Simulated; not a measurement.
GaFe₃ (Cu3Au type, Pm-3m) is relaxed with PBE (plane waves, PAW). What lattice parameters of the conventional cell result?

a = 3.656 Å.

These are the values of the symmetrised cell.

The first step of the workflow began from a Materials Project structure, measured or hypothetical; the Crystallography Open Database files this formula in space group No. 221, but the cells were not matched. Whether it is the stable phase at ambient conditions was not checked. The cell was relaxed with PBE under the symmetry of its start; whether a distortion lowers the energy is not shown. Magnetic state: ferromagnetic, chosen from 4 collinear starts compared on coarse meshes (ties went to the first, and starts can fall back to one state), not a proven ground state.

Potentials: the later of the program's two PAW sets.
